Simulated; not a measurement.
Starting cell, ZrRu (CsCl type):

```
CELL_PARAMETERS angstrom
      6.41672     0.00000     0.00000
      3.20836     3.20836     0.00000
      3.20836     0.00000     3.20836
ATOMIC_POSITIONS crystal
  Zr 0.75000 0.50000 0.50000
  Zr 0.25000 0.50000 0.50000
  Ru 0.00000 0.00000 0.00000
  Ru 0.50000 0.00000 0.00000
```

A phonon eigenvector at R = (0.5, 0.5, 0.5) is frozen into this cell: atom i moves by Q times the vector below, so Q is the largest atomic displacement, in Å. The cell is held. It is one choice among 3 degenerate patterns. (q is in reciprocal vectors of the primitive cell; the cell shown is doubled to hold the pattern.)

| atom | x | y | z |
|---|---|---|---|
| Zr1 | 0.000 | 0.000 | -1.000 |
| Zr2 | 0.000 | 0.000 | 1.000 |

Atoms not listed stay in place.

The numbers are results of LDA (plane waves to 420 eV, PAW, scalar-relativistic), not measurements. k mesh 14×14×14 (Γ-centred), Fermi-Dirac smearing 0.05 eV. E stands for the smeared free energy. With partly filled bands, energies and forces of such displacements shift with the k mesh and the smearing. ZrRu is run without spin polarisation. ZrRu was relaxed with its symmetry unable to fall. The zero of ΔE is the undisplaced structure. The last digit holds for this mesh only.

```csv
Q (Å),ΔE (meV/cell)
-0.2800,withheld
-0.2333,948.5
-0.1867,593.4
-0.1400,326.9
-0.0933,143.0
-0.0467,35.4
0.0000,0.0
0.0467,35.4
0.0933,143.0
0.1400,326.9
0.1867,593.4
0.2333,948.5
0.2800,withheld
```

### Question
Fit an even polynomial form (powers 2, 4, 6) to the given rows and predict ΔE at Q = 0.2800.

### Answer
Least squares on the 11 given rows: ΔE = (16200)·Q² + (25410)·Q⁴ + (-53990)·Q⁶, in meV/cell with Q in Å; root-mean-square residual 0.11 meV/cell. At 0.2800 the fit gives 1400.2 meV/cell; the calculation gives 1397.1 meV/cell, so the extrapolation is off by 3.1 (+0.2 %). The quadratic term alone would give 1270.1 meV/cell.

(For displaced atoms, the force is minus the slope of the energy, and its curvature is a force constant, which sets phonon frequencies.)
